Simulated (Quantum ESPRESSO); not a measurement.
## PSi2Ge4Al (a curve over strain)

Simulated, not a measurement. The program is pw.x of Quantum ESPRESSO 7.5 (plane-wave density functional theory). The cell is made up: 8 atoms on a zincblende/diamond lattice, with randomly drawn elements, strain and displacements, not relaxed. PseudoDojo standard norm-conserving files (v0.5 for PBE, v0.4.1 for LDA and PBEsol) set the functional; there is no spin polarisation, spin-orbit coupling or dispersion term, and the masses in the input are unused placeholders.

Seven runs add a strain to one cell (along z); the atoms follow the cell and are not relaxed. Stress in the table is positive in tension.

Input of the run at -0.0059:

```
&control calculation='scf', pseudo_dir='./dojo.nc.sr.pbe.v0_5.standard.upf', outdir='./o', disk_io='medium', tprnfor=.true., tstress=.true. /
&system ibrav=0, nat=8, ntyp=4, nbnd=46, ecutwfc=77.98206166, nosym=.true., tot_charge=0,
 occupations='smearing', smearing='fd', degauss=0.0073498644
/
&electrons conv_thr=7.350e-09, electron_maxstep=60, /
ATOMIC_SPECIES
Al 1.0 Al.upf
Ge 1.0 Ge.upf
P 1.0 P.upf
Si 1.0 Si.upf
CELL_PARAMETERS angstrom
5.8225 -0.0149 -0.0439
-0.0149 5.8021 0.0285
-0.0442 0.0287 5.7649
ATOMIC_POSITIONS angstrom
P -0.084 -0.0015 0.033
Si -0.0352 2.963 2.916
Ge 2.9074 -0.0255 2.812
Ge 2.9725 2.853 -0.0204
Ge 1.4876 1.4151 1.349
Si 1.3991 4.3241 4.2626
Al 4.3718 1.4255 4.2713
Ge 4.3818 4.3812 1.4633
K_POINTS automatic
6 6 6 1 1 1
```

| added strain | free energy less that of the input shown (eV) | stress xx (GPa) | stress yy (GPa) | stress zz (GPa) | stress xy (GPa) | pressure (GPa) | iterations |
| --- | --- | --- | --- | --- | --- | --- | --- |
| -0.0244 | -0.0653 | 3.97 | 3.45 | 2.05 | -0.80 | -3.16 | 10 |
| -0.0223 | -0.0597 | 4.03 | 3.52 | 2.25 | -0.79 | -3.27 | 10 |
| -0.0191 | -0.0505 | 4.12 | 3.62 | 2.54 | -0.77 | -3.43 | 10 |
| -0.0059 | 0.0000 | 4.48 | 4.00 | 3.73 | -0.71 | -4.07 | 10 |
| +0.0183 | 0.1410 | 5.00 | 4.57 | 5.80 | -0.59 | -5.12 | 10 |
| +0.0205 | 0.1569 | 5.04 | 4.62 | 5.98 | -0.58 | -5.21 | 10 |

Question: one run is left out of the table, at +0.0116. Estimate its stress zz (GPa).

Answer: 5.24. The whole row:

| added strain | free energy less that of the input shown (eV) | stress xx (GPa) | stress yy (GPa) | stress zz (GPa) | stress xy (GPa) | pressure (GPa) | iterations |
| --- | --- | --- | --- | --- | --- | --- | --- |
| +0.0116 | 0.0961 | 4.87 | 4.43 | 5.24 | -0.62 | -4.85 | 10 |

A cubic fit gives a slope of stress zz against the added strain of 87 GPa at zero added strain, with the atoms clamped. Across the table the free energy follows the integral of the stress to within 0.8 meV. A rerun of one of the cells at 1347 eV and a 8 x 8 x 8 mesh moved values by no more than 0.003 eV in energy, 0.02 GPa in stress and 0.004 eV/Å in force.